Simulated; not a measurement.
# Is this TeAs₂ stable against decomposition?

Level of theory: DFT PBE, scalar-relativistic, plane waves, PAW. Settings: cutoff 420 eV, Γ-centred meshes spaced at most about 0.3 Å⁻¹, and about 0.25 Å⁻¹ or finer for metals (2π included), Gaussian smearing. No spin polarisation.

The zero of energy is the elements' standard structures at the same level; no fitted shifts are applied.

Temperature and zero-point effects are left out. No dispersion correction is applied, so the spacing and binding between layers, chains or molecules are poorly described (Te3As2 C2/m). Spin–orbit coupling, which can matter for Te, is left out. The reference forms of As and Te are held partly by dispersion forces, which this level lacks.

The competitors are the elements and 2 reference phases of this chemical system (from databases or known types: Te3As2, TeAs2), relaxed at the same level; other known phases may be missing.

The candidate was reached from: random cell.

```
Te As
1.0
     5.39633    0.00000    0.00000
     0.00000    7.43911    0.00000
     0.00000    0.00000    3.86989
Te As
2 4
Direct
  0.00000 0.50000 0.00000
  0.50000 0.50000 0.50000
  0.50000 0.88528 0.73915
  0.00000 0.11472 0.23915
  0.50000 0.11472 0.26085
  0.00000 0.88528 0.76085
```

The lowest competing mixture at this composition:

| phase | space group | source | share of atoms | ΔE_f (eV/atom) |
| --- | --- | --- | --- | --- |
| As | - | element | 0.4444 | -0.0005 |
| Te3As2 | C2/m (No. 12) | COD | 0.5556 | -0.016 |

The lowest database cell of As (-0.0005) lies slightly below the reference, hence the non-zero entry.

Question: What are the hull's energy here, the candidate's formation energy and its margin?

Answer: The hull lies at -0.009 eV/atom, the weighted sum of the last column. The candidate has 0.148 eV/atom, which is 157 meV/atom above it. The candidate matches no cell in the subsets of the Crystallography Open Database and the Materials Project at hand. It is metastable at best. Whether it is a true minimum wasn't tested by phonons. 
